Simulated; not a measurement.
A starting guess for CoMo:

```yaml
crystal:
  lattice:
    - [2.63564, 0.00000, 0.00000]
    - [0.00000, 2.63564, 0.00000]
    - [0.00000, 0.00000, 3.65281]
  atoms:
    - { symbol: Co, position: [0.00000, 0.00000, 0.00000] }
    - { symbol: Mo, position: [0.50000, 0.50000, 0.50000] }
```

Spin-polarised; directions of the starting spins, atom by atom: ↑ 0.

Q: What pressure does the unnamed program at the PBE level (PAW) find here?

A: 5.1 GPa.

Q: Cell and atoms are relaxed under the start's symmetry. What changes?

A: The volume grows by 1.9 % and the energy changes by -4 meV/atom; space group P4/mmm. Structure at the end of this first relaxation, on a coarse k-mesh:
```yaml
crystal:
  lattice:
    - [2.64505, 0.00000, 0.00000]
    - [0.00000, 2.64505, 0.00000]
    - [0.00000, 0.00000, 3.69689]
  atoms:
    - { symbol: Co, position: [0.00000, 0.00000, 0.00000] }
    - { symbol: Mo, position: [0.50000, 0.50000, 0.50000] }
```

The start of the workflow was typed in or built on a structure type; neither database checked (COD, Materials Project) lists it. Whether it is the stable phase at ambient conditions was not checked. Symmetry was held in the PBE relaxation; its stability against distortions is not shown here. The workflow began spin-polarised and lost its moments.

Potentials: the later of the program's two PAW sets.
